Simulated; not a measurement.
Problem. Each is relaxed and computed with DFT-PBEsol with PAW potentials. Which alone has a direct gap?
(A) MgSiN2, Pna2_1 (N on 4a, N on 4a, Si on 4a, Mg on 4a)
(B) ZnGeP2, chalcopyrite
(C) ZnGeN2, Pna2_1 (N on 4a, Zn on 4a, Ge on 4a, N on 4a)
(D) GeO2, P3_121 (Ge on 3a, O on 6c)

Solution. C, ZnGeN2, Pna2_1 (N on 4a, Zn on 4a, Ge on 4a, N on 4a). ZnGeN2: gap 1.81 eV (direct); MgSiN2: gap 4.04 eV (indirect); ZnGeP2: gap 1.07 eV (indirect); GeO2: gap 3.36 eV (indirect). All cells were relaxed under the symmetry of their starts (and spin orders); stability against distortions was not tested throughout. Spin–orbit coupling is left out wherever it is not named.

Potentials: the later of the program's two PAW sets.
